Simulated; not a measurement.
Data:

SrSnO3 (cubic perovskite)

```
CELL_PARAMETERS angstrom
      4.06001     0.00000     0.00000
      0.00000     4.06001     0.00000
      0.00000     0.00000     4.06001
ATOMIC_POSITIONS crystal
  Sr 0.50000 0.50000 0.50000
  Sn 0.00000 0.00000 0.00000
  O  0.50000 0.00000 0.00000
  O  0.00000 0.50000 0.00000
  O  0.00000 0.00000 0.50000
```

In each cell atom 3 (O, nearest neighbour Sn at 2.030 Å; its periodic images, 4.1 Å or more away, move with it) moves by s·(0.577, 0.577, 0.577) (along Cartesian [111]), the rest being held.

Computed with r2SCAN (plane waves to 500 eV, PAW, scalar-relativistic). k mesh 7×7×7 (Γ-centred), Fermi-Dirac smearing 0.05 eV. Energies are smeared free energies. SrSnO3 was relaxed with its symmetry unable to fall. This is one of several known forms of SrSnO3; the measured ambient cells at hand have space group No. 62. ΔE is measured from the undisplaced structure.

The scan covers s from -0.200 to 0.200 Å in 11 points.

Task: Is the energy the same for equal positive and negative displacements?

Result: Even: the same for both signs. With its periodic images moving along, the atom's site symmetry in this cell is 4/mmm.

Task: What is the force constant k = d²E/ds² of this move at s = 0?

Result: 10.5 eV/Å².

(A displaced cell: forces are minus the slopes of the energy, force constants its curvatures, and phonons follow from these.)
